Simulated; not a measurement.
SnS (rock salt)

```xyz
2
Lattice="0.0000 2.8719 2.8719 2.8719 0.0000 2.8719 2.8719 2.8719 0.0000" Properties=species:S:1:pos:R:3 pbc="T T T"
Sn     2.8719     2.8719     2.8719
S      0.0000     0.0000     0.0000
```

Two coordinates are scanned: the volume, and the ratio of the stretch along z (the conventional c axis) to the stretch across it. Atoms keep their fractional coordinates.

Level of theory: PBEsol (plane waves to 420 eV, PAW, scalar-relativistic). k mesh 14×14×14 (Γ-centred), Fermi-Dirac smearing 0.05 eV. Stress and pressure are positive under compression. As the smearing reaches across the gap at some points, the response to shear is sensitive to the k mesh, so small differences along c/a are uncertain. SnS was relaxed with its symmetry unable to fall. The relaxation of SnS began in P3_121 and ended in this group. This is one of several known forms of SnS; the measured ambient cells at hand have space group No. 62. The last digit holds for this mesh only.

Changes of σxx (GPa) from the point V/V₀ = 1.000, (c/a)/(c/a)₀ = 1.000 when one coordinate moves alone (two changes are said to add if the coupling is within 5 % of the smaller one, nearly so within 20 %):

| point | change |
|---|---|
| V/V₀ = 1.000, (c/a)/(c/a)₀ = 0.920 | -3.28 |
| V/V₀ = 1.000, (c/a)/(c/a)₀ = 0.947 | -2.29 |
| V/V₀ = 1.000, (c/a)/(c/a)₀ = 0.973 | -1.18 |
| V/V₀ = 0.960, (c/a)/(c/a)₀ = 1.000 | 2.66 |
| V/V₀ = 0.973, (c/a)/(c/a)₀ = 1.000 | 1.72 |
| V/V₀ = 0.987, (c/a)/(c/a)₀ = 1.000 | 0.83 |
| V/V₀ = 1.013, (c/a)/(c/a)₀ = 1.000 | -0.78 |
| V/V₀ = 1.027, (c/a)/(c/a)₀ = 1.000 | -1.51 |
| V/V₀ = 1.040, (c/a)/(c/a)₀ = 1.000 | -2.19 |
| V/V₀ = 1.000, (c/a)/(c/a)₀ = 1.027 | 1.24 |
| V/V₀ = 1.000, (c/a)/(c/a)₀ = 1.053 | 2.52 |
| V/V₀ = 1.000, (c/a)/(c/a)₀ = 1.080 | 3.82 |

Task: What is the change at V/V₀ = 1.027, (c/a)/(c/a)₀ = 0.973, where both move, and how far is it from the sum?

Result: The sum of the single changes is -1.51 + (-1.18) = -2.69; the calculation gives -2.56, so the coupling contributes 0.13 (under 20 % of the smaller single change, nearly additive).

Task: Do the two effects add at V/V₀ = 1.027, (c/a)/(c/a)₀ = 0.947? Give the computed change.

Result: The sum of the single changes is -1.51 + (-2.29) = -3.80; the calculation gives -3.53, so the coupling contributes 0.27 (under 20 % of the smaller single change, nearly additive).

Task: Do the two effects add at V/V₀ = 1.040, (c/a)/(c/a)₀ = 1.080? Give the computed change.

Result: The sum of the single changes is -2.19 + (3.82) = 1.63; the calculation gives 1.10, so the coupling contributes -0.53 (over 20 % of the smaller single change, not additive).

(Under strain, the slope of the energy per volume gives the stress and its curvature an elastic modulus.)
